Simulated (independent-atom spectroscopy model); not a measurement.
# Co₃O₄: X-ray fluorescence

Material: Co₃O₄, density 5.922 g/cm³ (from a cell in the Crystallography Open Database). Simulated primary fluorescence of a thick homogeneous sample (Sherman equation, xraylib cascade cross sections); no secondary enhancement or detector response. Only a fixed set of main lines is modelled (Kα, Kβ; from Sc Lℓ, Lη, Lα, Lβ1-4,6,15, Lγ1-3; from Gd Mα and Mβ, which are rough), and Siegbahn partners within 80 eV are merged at their weighted mean. Lines under 1 keV or 0.3 % are left out.

Conditions: 8.048 keV photons, incidence 45°, take-off 45° from the surface.

```
energy (keV)  assignment  relative intensity  depth (μm)
       6.925    Co Kα1,2               100.0         4.1
       7.649    Co Kβ1,3                14.1         4.3
```

The depth is the 1/e sampling depth of each line in this geometry.

No peak is listed for O: its lines are not excited, lie outside the range or fall under the cut.
